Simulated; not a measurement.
## CsCl-type CmTe

Level of theory: DFT, r²SCAN, scalar-relativistic, collinear spin; plane waves to 500 eV with PAW datasets, Γ-centred 10×10×10 mesh, 0.05 eV Gaussian smearing. The datasets are the program's generated set soft_2.

```yaml
crystal:
  lattice:
    - [3.84419, 0.00000, 0.00000]
    - [0.00000, 3.84419, 0.00000]
    - [0.00000, 0.00000, 3.84419]
  atoms:
    - { symbol: Cm, position: [0.00000, 0.00000, 0.00000] }
    - { symbol: Te, position: [0.50000, 0.50000, 0.50000] }
```

This is a trial structure: such lanthanide and actinide compounds mostly take the rock-salt structure.

Magnetic state: ferromagnetic, site spin moments Cm 7.33 μB.

The cell is relaxed to zero pressure at this level.

Path: Γ–X–M–Γ–R–X | R–M, with Γ = (0.000, 0.000, 0.000), X = (0.000, 0.500, 0.000), M = (0.500, 0.500, 0.000), R = (0.500, 0.500, 0.500) in reciprocal vectors of the calculation's cell.

Q: Is it a metal or an insulator, and if it has a gap, where are the band edges on this path?

A: A metal: bands cross the Fermi level.

Levels between -4 and 4 eV from the Fermi level at the path's named points:
| point | spin | below E_F (eV) | above E_F (eV) |
| --- | --- | --- | --- |
| Γ | up | -2.10 -2.10 -1.45 -1.45 -1.45 | 0.38 3.08 3.08 3.08 |
| Γ | down | -1.96 -1.96 -1.96 -0.13 -0.13 | 0.83 0.83 0.83 0.89 1.48 1.48 1.48 2.26 |
| X | up | -2.66 -2.66 -1.30 | 3.49 3.75 |
| X | down | -2.37 -2.37 | 0.40 0.75 0.78 0.82 0.82 1.12 1.12 1.16 |
| M | up | -2.56 -0.48 | 1.05 1.05 1.57 |
| M | down | -1.57 -0.57 | 0.79 0.79 1.05 1.05 1.13 1.13 1.73 2.39 2.39 2.77 |
| R | up |  | 2.74 2.74 2.74 |
| R | down |  | 0.86 0.86 0.86 1.03 1.08 1.08 1.08 |

Without a U the 5f levels of Cm lie too near the Fermi level, so their share of the states there, and what hangs on it, is overstated. No spin–orbit coupling, a notable omission for heavy elements. The run wasn't fully tested for a lower electronic state. Site moments are of spin, integrated over atomic spheres.

Run time: the run behind this (2 atoms in its input, 2 SCF iterations) took 87 s of wall time on 2 threads (processor not recorded). The program was a development build.
